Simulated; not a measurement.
An input:

Input:
```yaml
crystal:
  lattice:
    - [0.0, 2.2601021504, 2.2601021504]
    - [2.2601021504, 0.0, 2.2601021504]
    - [2.2601021504, 2.2601021504, 0.0]
  atoms:
    - { symbol: B, position: [0.0, 0.0, 0.0] }
    - { symbol: P, position: [0.25, 0.25, 0.25] }
kpoints:
  mp_grid: { grid: [11, 11, 11] }
basis: { xc_grid: 2 }
hamiltonian:
  xc: pbesol
  pseudopotentials: { paw: { folder: ./paw }, kind: paw }
scf:
  occupations: { method: gaussian, width: 0.01 }
relax:
  f_tol: 0.002
  max_steps: 60
  cell: { stress_tol: 0.03 }
output: { eigenvalues: true }
```

### Question
How many symmetry operations and irreducible k-points will the run report?

### Answer
24 operations, 56 of 1331 k-points.

### Question
With a cutoff of 420 eV, how many plane waves at Γ?

### Answer
459.

It took about 1.5 core-seconds (a rough figure) on shared server cores.

Space group F-43m (zinc blende). The PBEsol relaxation kept the symmetry of its start.

Potentials: the earlier of the program's two PAW sets. The files were generated under PBE; for other functionals the program regenerates the frozen cores, and for LDA and PBEsol the local potential too.

The program is a plane-wave DFT code.
